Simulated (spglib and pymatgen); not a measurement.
Film: LaCl3, P6₃/m (No. 176), a = b = 7.5440 Å, c = 4.3717 Å, α = β = 90.00°, γ = 120.00°.

Substrate: Si, Fd-3m, origin choice 1 (No. 227), a = b = c = 5.4437 Å, α = β = γ = 90.00°; face (001).

Problem. How well do low-index faces of LaCl3 match Si (001)? Give a small common cell within about 3 % in length and 1 % in angle.

Solution. One answer among several that fit: lattice matching after Zur and McGill, cells up to 250 Å², about 3 % in length and 1 % in angle, strain as put on the film; geometry alone, chemistry at the interface ignored.

| film face | film meshes | substrate meshes | area (Å²) | side 1 (Å) | side 2 (Å) | angle (°) | strain 1 (%) | strain 2 (%) |
|---|---|---|---|---|---|---|---|---|
| (001) | 3 | 10 | 148.2 | 7.70 | 19.63 | 78.7 | +2.0 | -1.7 |
| (100) | 6 | 14 | 207.4 | 7.70 | 26.94 | 90.0 | +2.0 | +2.7 |
| (110) | 4 | 15 | 222.3 | 8.61 | 25.82 | 90.0 | -1.6 | -1.2 |
| (101) | 2 | 8 | 118.5 | 7.70 | 15.40 | 90.0 | +2.0 | -2.1 |

Si: The structure is the DFT-relaxed one (GGA, GGA+U or r2SCAN) of Materials Project entry mp-149.

Structure: Materials Project mp-22896, relaxed with DFT. By spglib and pymatgen, symprec 0.01 Å.
